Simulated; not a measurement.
Is this TaAl stable against decomposition?

Method: DFT PBE, scalar-relativistic, plane waves, PAW. All cells share a 420 eV cutoff and Γ-centred k meshes spaced at most about 0.3 Å⁻¹ (about 0.25 or finer for metals, 2π included). No spin polarisation.

Energies over the elements count from the elements' standard structures at the same level, with no fitted energy shifts.

All energies are static (0 K, no zero-point motion). Spin–orbit coupling, which can matter for Ta, is left out.

The competitors are the elements and 3 reference phases of this chemical system (from databases or known types: Ta2Al, Ta5Al3, TaAl3), relaxed at the same level; other known phases may be missing.

The candidate was reached from: ZrHg type (P4/mmm).

```cif
data_structure
_symmetry_space_group_name_H-M 'P4/mmm'
_symmetry_Int_Tables_number 123
_cell_length_a 2.8343
_cell_length_b 2.8343
_cell_length_c 4.1855
_cell_angle_alpha 90.000
_cell_angle_beta 90.000
_cell_angle_gamma 90.000
_cell_volume 33.62
loop_
_atom_site_label
_atom_site_type_symbol
_atom_site_symmetry_multiplicity
_atom_site_Wyckoff_symbol
_atom_site_fract_x
_atom_site_fract_y
_atom_site_fract_z
_atom_site_occupancy
Ta1 Ta 1 d 0.50000 0.50000 0.50000 1
Al1 Al 1 a 0.00000 0.00000 0.00000 1
```

Task: Into what would it decompose?

Result: Its formation energy is -0.227 eV/atom. The lowest competing mixture at this composition is this:

```csv
phase,space group,source,share of atoms,ΔE_f (eV/atom)
TaAl3,I4/mmm (No. 139),COD,0.4000,-0.314
Ta2Al,P4_2/mnm (No. 136),Materials Project,0.6000,-0.249
```

The mixture lies at -0.275 eV/atom, and the candidate lies 48 meV/atom above it (49 meV/atom from unrounded values). The candidate matches no cell in the subsets of the Crystallography Open Database and the Materials Project at hand. Such a margin is small enough for a metastable phase. Whether it is a true minimum wasn't tested by phonons. It has the CuAu (L1_0) type.
